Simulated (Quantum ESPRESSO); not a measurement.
```
CELL_PARAMETERS angstrom
      5.47713     0.00000     0.00000
      0.00000     5.47713     0.00000
      0.00000     0.00000     3.95914
ATOMIC_POSITIONS crystal
  Na 0.00000 0.50000 0.50000
  Na 0.50000 0.00000 0.50000
  Ta 0.00000 0.00000 0.00000
  Ta 0.50000 0.50000 0.00000
  O  0.69662 0.19662 0.00000
  O  0.30338 0.80338 0.00000
  O  0.80338 0.69662 0.00000
  O  0.19662 0.30338 0.00000
  O  0.00000 0.00000 0.50000
  O  0.50000 0.50000 0.50000
```
Geometry: a computed entry of the Materials Project; it was not checked against measured cells. It is NaTaO3 in P4/mbm; whether this form has been observed was not checked. Stability against distortions was not tested. The run has no spin polarisation.

A lattice sum over point charges, one formal value an element (Na +1, Ta +5, O -2), with no Sternheimer factor, costs far less than a self-consistent run. Taken along the main axis of each site's self-consistent tensor, it gives:

```
site                   V along that axis, point charges (a.u.)
---------------------  ---------------------------------------
Na (atoms 1, 2)                                          0.022
Ta (atoms 3, 4)                                          0.000
O1 (atoms 5, 6, 7, 8)                                    0.278
O2 (atoms 9, 10)                                         0.296
```

How do the values of a PBE PAW density (pw.x of a modified build of Quantum ESPRESSO, JTH datasets) with the all-electron reconstruction of Petrilli and co-workers compare?


```json
[
 {"site": "Na", "Vzz, PAW (a.u.)": "0.109", "PAW over point charges": "4.9"},
 {"site": "Ta", "Vzz, PAW (a.u.)": "0.046", "PAW over point charges": "–"},
 {"site": "O1", "Vzz, PAW (a.u.)": "0.135", "PAW over point charges": "0.5"},
 {"site": "O2", "Vzz, PAW (a.u.)": "0.127", "PAW over point charges": "0.4"}
]
```
  Cores are frozen. Against all-electron runs on small test molecules, this scheme's |Vzz| missed by −2 to +6 % on O. Na, Ta had no test against all-electron runs. Spin–orbit coupling is left out, a limit on Ta.
